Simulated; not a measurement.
# ScF6 and its competing phases

Method: DFT PBE, scalar-relativistic, plane waves, PAW. All cells share a 420 eV cutoff and Γ-centred k meshes spaced about 0.3 Å⁻¹ or finer (0.25 for metals, 2π included). No spin polarisation.

Formation energies are uncorrected and refer to the elements' standard structures at the same level (F₂ as a molecule).

These are static total energies at zero pressure. Weakly bound directions are ill-defined at this level, which has no dispersion term (ScF6 P-1).

The competitors are the elements and 1 reference phase of this chemical system (from databases or known types: ScF3), relaxed at the same level; other known phases may be missing.

The candidate was reached from: a relaxed cell, shaken at random and relaxed again.

```yaml
crystal:
  lattice:
    - [5.64535, 0.00000, 0.00000]
    - [2.82144, 4.89714, 0.00000]
    - [0.46206, 0.27199, 9.04990]
  atoms:
    - { symbol: Sc, position: [0.66669, 0.66675, 0.99999] }
    - { symbol: Sc, position: [0.33331, 0.33325, 0.00001] }
    - { symbol: F, position: [0.20765, 0.66510, 0.42243] }
    - { symbol: F, position: [0.12379, 0.67188, 0.57280] }
    - { symbol: F, position: [0.53588, 0.99646, 0.42378] }
    - { symbol: F, position: [0.46412, 0.00354, 0.57622] }
    - { symbol: F, position: [0.79235, 0.33490, 0.57757] }
    - { symbol: F, position: [0.87621, 0.32811, 0.42720] }
    - { symbol: F, position: [0.60196, 0.99344, 0.11878] }
    - { symbol: F, position: [0.00668, 0.61425, 0.88092] }
    - { symbol: F, position: [0.38553, 0.60126, 0.11898] }
    - { symbol: F, position: [0.39804, 0.00656, 0.88122] }
    - { symbol: F, position: [0.99332, 0.38575, 0.11908] }
    - { symbol: F, position: [0.61447, 0.39874, 0.88102] }
```

The lowest competing mixture at this composition:

| phase | space group | source | share of atoms | ΔE_f (eV/atom) |
| --- | --- | --- | --- | --- |
| F₂ gas | - | element | 0.4286 | 0.000 |
| ScF3 | Pm-3m (No. 221) | Materials Project | 0.5714 | -3.968 |

Question: What are the hull's energy here, the candidate's formation energy and its margin?

Answer: The hull lies at -2.267 eV/atom, the weighted sum of the last column. The candidate has -2.207 eV/atom, which is 60 meV/atom above it (61 meV/atom from unrounded values). The candidate matches no cell in the subsets of the Crystallography Open Database and the Materials Project at hand. At finite temperature the entropy of the gas favours decomposition further. It holds F–F pairs (shortest 1.42 Å).
